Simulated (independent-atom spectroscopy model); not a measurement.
Ion backscattering of Ce₃Zn₁₁

Material: Ce₃Zn₁₁, density 7.301 g/cm³ (from a DFT-relaxed cell). Simulated ion backscattering from a thin film (Rutherford cross sections with L'Ecuyer screening, mean atomic weights, no energy loss or resonances); ideal resolution, and atoms about as light as the ion give no peak.

Conditions: 2 MeV ⁴He ions, scattering angle 170°.

```
energy (keV)  assignment  relative intensity  kinematic factor  cross section (b/sr)
        1568          Zn                98.2            0.7840                  1.17
        1786          Ce               100.0            0.8928                  4.37
```

Problem. How do the shares of the listed intensity compare with the atomic fractions?

Solution. Ce: 50.5 % of the intensity, 21.4 % of the atoms; Zn: 49.5 % of the intensity, 78.6 % of the atoms. The Rutherford cross section grows roughly as Z².
